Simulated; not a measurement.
Given:

EuInPt₄:
```
CELL_PARAMETERS angstrom
      0.00000     3.82011     3.82011
      3.82011     0.00000     3.82011
      3.82011     3.82011     0.00000
ATOMIC_POSITIONS crystal
  Eu 0.50000 0.50000 0.50000
  In 0.75000 0.75000 0.75000
  Pt 0.12444 0.12444 0.62669
  Pt 0.12444 0.62669 0.12444
  Pt 0.62669 0.12444 0.12444
  Pt 0.12444 0.12444 0.12444
```
The run is spin-polarised, in the one order tried: ferromagnetic.

This is the r²SCAN-relaxed structure.

Problem. All from the unnamed program at the r²SCAN level (PAW), unless another level is named. Predict the Bader charges.

Solution. Eu +1.43, In +0.73, Pt -0.54 e.

Space group F-43m. The first step of the workflow began from a Materials Project structure, measured or hypothetical; the Crystallography Open Database copy checked does not list it. With Eu and In taken as one species the cell has the higher symmetry Fd-3m, so it may be an ordered model of a mixed-site phase. Whether it is the stable phase at ambient conditions was not checked. The cell was relaxed with r²SCAN under the symmetry of its start; its stability against distortions is not shown here. Magnetic state: ferromagnetic, the only order run, not a proven ground state. The 4f shell is in the valence, and the state reached may lie above the lowest one. Other orbital occupations within this spin state were not tried. No Hubbard U is applied. Scalar-relativistic: spin–orbit coupling is off unless named, which matters more the heavier the elements.

Potentials: the later of the program's two PAW sets.
